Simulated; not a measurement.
KYTe₂ (R-3m) from a database of computed structures, relaxed with r2SCAN, was run in a PAW code under altered settings. All numbers are computed, without spin polarisation but where a row says otherwise.

```
CELL_PARAMETERS angstrom
2.24645 1.29699 8.17091
-2.24645 1.29699 8.17091
0.00000 -2.59397 8.17091
ATOMIC_POSITIONS crystal
K 0.50000 0.50000 0.50000
Y 0.00000 0.00000 0.00000
Te 0.26339 0.26339 0.26339
Te 0.73661 0.73661 0.73661
```

The base run's other keys:
```yaml
kpoints:
  mp_grid: { grid: [4, 4, 4] }
hamiltonian:
  xc: hse06
scf:
  occupations: { method: fixed }
  n_extra_bands: 5
```

It takes 15 iterations with 2811 plane waves at 420 eV and 13 k points, and leaves a mean stress of -0.09 GPa. The gap over this mesh is 2.033 eV. It ran on 4 threads of Arm Neoverse N1, on a shared host.

Outcomes, with energy and stress as changes against the base:
```
                                    setting            outcome  ΔF (meV/atom)  Δ mean stress (GPa)  gap on the mesh (eV)  iterations  wall time
  PBE hybrid, exx coeff 0.15, omega 0.1 1/Å          converged              –                 +0.1                 1.905          13       59 s
PBE hybrid, exx coeff 1.0, omega 0.2078 1/Å          converged              –                 -1.1                 4.497          25       87 s
                         basis.ecutwfc: 250  converged, warned           +470                 -0.1                 2.045          18       29 s
```
A dash marks a value that wasn't obtained or can't be compared. Stress is positive in compression. The base took 62 s.

- PBE hybrid, exx coeff 0.15, omega 0.1 1/Å. That is 15 % exact exchange, screened with ω = 0.1 1/Å, against HSE06's 25 % screened at 0.208 1/Å. The mean stress moves by +0.1 GPa and the gap on the mesh by -0.128 eV (to 1.905). Totals of different functionals aren't comparable. The program warns that on this mesh the truncation of the exchange isn't bounded, so part of the change can be an error of the mesh.
- PBE hybrid, exx coeff 1.0, omega 0.2078 1/Å. That is 100 % exact exchange, screened with ω = 0.2078 1/Å, against HSE06's 25 % screened at 0.208 1/Å. The mean stress moves by -1.1 GPa and the gap on the mesh by +2.464 eV (to 4.497). Totals of different functionals aren't comparable.
- basis.ecutwfc: 250. 1263 plane waves in place of 2811. The free energy moves by +470 meV an atom, the mean stress by -0.1 GPa and the gap on the mesh by +0.011 eV (to 2.045). The basis is too small: these are errors of the cutoff. Warned: cutoff below recommended.

Spin-orbit coupling is left out, which matters wherever the heavy atoms make up the band edges.

The stress of a hybrid is loosely converged in these runs.
